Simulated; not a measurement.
## Relaxing RaS (NiAs-type structure)

Computed with an electronic-structure code (plane waves, PAW, 600 eV cutoff): PBEsol, scalar-relativistic, no spin polarisation, Γ-centred 6×6×4 mesh, 0.05 eV Gaussian smearing; PAW files: the program's generated set soft_2.

This is a trial structure: the heavier alkaline earths' oxides and chalcogenides take the rock-salt structure.

Starting cell:

```cif
data_structure
_symmetry_space_group_name_H-M 'P 1'
_symmetry_Int_Tables_number 1
_cell_length_a 5.2811
_cell_length_b 5.2811
_cell_length_c 7.3606
_cell_angle_alpha 90.000
_cell_angle_beta 90.000
_cell_angle_gamma 120.000
_cell_volume 177.79
loop_
_atom_site_label
_atom_site_type_symbol
_atom_site_fract_x
_atom_site_fract_y
_atom_site_fract_z
_atom_site_occupancy
Ra1 Ra 0.00000 0.00000 0.00000 1
Ra2 Ra 0.00000 0.00000 0.50000 1
S1 S 0.33333 0.66667 0.25000 1
S2 S 0.66667 0.33333 0.75000 1
```

The first steps of the search for zero pressure:

| run | level | k-mesh | kind | V (Å³/atom) | P (GPa) | gap on the mesh (eV) |
| --- | --- | --- | --- | --- | --- | --- |
| 1 | PBEsol | 4×4×4 | fixed cell | 44.45 | -5.6 | 1.19 |

(1) At which volume does PBEsol reach zero pressure?

Answer:

(1) 34.66 Å³/atom, about 22.0 % under the start.

The steps that followed:

| run | level | k-mesh | kind | V (Å³/atom) | P (GPa) | E − E(final) (meV/atom) | gap on the mesh (eV) |
| --- | --- | --- | --- | --- | --- | --- | --- |
| 2 | PBEsol | 4×4×4 | shape and atoms relaxed, volume fixed | 44.45 | -5.8 | – | 1.92 |
| 3 | PBEsol | 4×4×4 | shape and atoms relaxed, volume fixed | 42.73 | -5.3 | – | 2.06 |
| 4 | PBEsol | 4×4×4 | shape and atoms relaxed, volume fixed | 40.59 | -4.5 | – | 2.24 |
| 5 | PBEsol | 4×4×4 | shape and atoms relaxed, volume fixed | 38.56 | -3.4 | – | 2.34 |
| 6 | PBEsol | 4×4×4 | shape and atoms relaxed, volume fixed | 36.63 | -2.0 | – | 2.46 |
| 7 | PBEsol | 4×4×4 | shape and atoms relaxed, volume fixed | 34.80 | -0.1 | – | 2.47 |
| 8 | PBEsol | 6×6×4 | shape and atoms relaxed, volume fixed | 34.80 | -0.2 | 0.1 | 2.27 |
| 9 | PBEsol | 6×6×4 | shape and atoms relaxed, volume fixed | 34.66 | 0.0 | 0.0 | 2.27 |

Cell and atoms are those of this level's equilibrium.

The final structure (symmetry read at 0.01 Å). The structure is hexagonal, space group P6_3/mmc (No. 194). Conventional cell: a = 4.498 Å, b = 4.498 Å, c = 7.914 Å, α = 90.00°, β = 90.00°, γ = 120.00°. Ra (site symmetry -3m) has 6 S at 3.26 Å as nearest neighbours. S (site symmetry -6m2) has 6 Ra at 3.26 Å as nearest neighbours. (Neighbours are counted to 15 % beyond the shortest distance.)

At the final geometry the gap, band path included, is 2.27 eV. The equation of state gives B0 = 40 GPa and B0′ = 4.6. The elastic tensor is positive definite (smallest eigenvalue 15.9 GPa). Against the elements' standard states, run alike and uncorrected, the formation energy is -1.88 eV/atom. The runs in the table took roughly 2.5 core-minutes.

**Why it comes out so.**

Formal charges Ra²⁺, S²⁻ balance and leave closed shells on every ion, so a band insulator is expected, and the gap is 2.27 eV.

Kohn–Sham gaps of semilocal functionals lie under measured ones, often by a third or more. These numbers lack spin–orbit coupling.
